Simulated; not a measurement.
Structure search for DyRuC

Theory: DFT PBE, scalar-relativistic, plane waves, PAW, and for the lanthanide a 4f-in-core norm-conserving potential. Settings: cutoff 630 eV, Γ-centred meshes spaced at most about 0.3 Å⁻¹, and about 0.25 Å⁻¹ or finer for metals (2π included), Gaussian smearing. No spin polarisation.

The zero of energy is the elements' standard structures at the same level; no fitted shifts are applied.

Temperature and zero-point effects are left out. Larger cells and other orderings weren't all tried, so the list isn't exhaustive. The reference form of C is held partly by dispersion forces, which this level lacks.

Invented guesses were relaxed alike, and ends that match in structure were merged. ΔE counts from the first row. Coordination counts C atoms around Dy and Ru (those within 1.25 times the shortest such distance or 1.15 times the sum of covalent radii, 1.27 where that leaves under three). The ends were matched against large subsets of the Crystallography Open Database and the Materials Project, so a missing match doesn't prove that a structure is unreported.

| # | reached from | type and space group | atoms | Å³/atom | coordination | ΔE (meV/atom) | gap on mesh (eV) | in databases |
| --- | --- | --- | --- | --- | --- | --- | --- | --- |
| 1 | LuCuSi type (P6_3/mmc) | P6_3/mmc (No. 194) | 6 | 15.4 | Dy 6, Ru 3 | 0 | 0.00 | no match |
| 2 | LaCuSi type (P-6m2) | P-6m2 (No. 187) | 3 | 15.6 | Dy 6, Ru 3 | 41 | 0.00 | no match |
| 3 | random cell | P-6m2 (No. 187) | 3 | 19.9 | Dy 3, Ru 2 | 247 | 0.00 | no match |

The lowest: Space group P6_3/mmc (No. 194), hexagonal, a = 3.539 Å, c = 8.536 Å. Around Dy lie 6 C at 2.95 Å, 6 Ru at 2.95 Å and 6 Dy at 3.54 Å; Ru is surrounded by 3 C at 2.04 Å and 6 Dy at 2.95 Å; C is surrounded by 3 Ru at 2.04 Å and 6 Dy at 2.95 Å. Its energy over the elements is −0.09 eV/atom. It lies below the elements, which doesn't yet make it stable against other compounds or structures. An observed structure of this formula, if there is one, may be missing.

```yaml
crystal:
  lattice:
    - [3.53924, 0.00000, 0.00000]
    - [-1.76962, 3.06507, 0.00000]
    - [0.00000, 0.00000, 8.53626]
  atoms:
    - { symbol: Dy, position: [0.00000, 0.00000, 0.00000] }
    - { symbol: Dy, position: [0.00000, 0.00000, 0.50000] }
    - { symbol: Ru, position: [0.33333, 0.66667, 0.25000] }
    - { symbol: Ru, position: [0.66667, 0.33333, 0.75000] }
    - { symbol: C, position: [0.33333, 0.66667, 0.75000] }
    - { symbol: C, position: [0.66667, 0.33333, 0.25000] }
```

The second: Space group P-6m2 (No. 187), hexagonal, a = 3.496 Å, c = 4.428 Å. Dy has 6 C at 3.00 Å, 6 Ru at 3.00 Å and 6 Dy at 3.50 Å; Ru is surrounded by 3 C at 2.02 Å, 6 Dy at 3.00 Å and 6 Ru at 3.50 Å; around C lie 3 Ru at 2.02 Å and 6 Dy at 3.00 Å. Counting C atoms around Dy and Ru, the first and the second both have Dy 6, Ru 3. Cells relaxed within their symmetry can be saddle points. Some structure types and database cells were kept out of the candidates from the start, so a known form may be missing.

The lanthanide is trivalent by construction, without f bands, f moments or other valences. The reference runs of the other elements, and any phases without the lanthanide, used 420 eV, which shifts energies against them by under 10 meV/atom. The lanthanide's reference is the lowest of its hcp, dhcp and fcc cells.
